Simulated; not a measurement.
TaAl (L1₀ or tetragonal B2), relaxed and computed with several functionals (plane waves, PAW).

| functional | a (Å) | c (Å) | V (Å³/atom) | ΔH_f (eV/atom) | B₀ by P(V) fit (GPa) |
|---|---|---|---|---|---|
| PBE | 2.835 | 4.185 | 16.82 | -0.22 | 156 |
| r²SCAN | 2.822 | 4.159 | 16.56 | -0.28 | 166 |
| PBEsol | ___ | ___ | ___ | ___ | ___ |

### Question
Complete the blanks.

### Answer

- PBEsol, a (Å): 2.807
- PBEsol, c (Å): 4.155
- PBEsol, V (Å³/atom): 16.37
- PBEsol, ΔH_f (eV/atom): -0.22
- PBEsol, B₀ by P(V) fit (GPa): 165

Typed or built starts, not in the databases checked: TaAl, L1₀ or tetragonal B2. All cells were relaxed under the symmetry of their starts (and spin orders); stability against distortions was not tested throughout. Named crystals with no word on spin ran without spin polarisation. Scalar-relativistic: spin–orbit coupling is off unless named, which matters more the heavier the elements.

Potentials: the earlier of the program's two PAW sets. The files were generated under PBE; for other functionals the program regenerates the frozen cores, and for LDA and PBEsol the local potential too.

The program is a plane-wave DFT code.

Formation energies count from the lowest solids of the elements computed at the same level, not from gases.
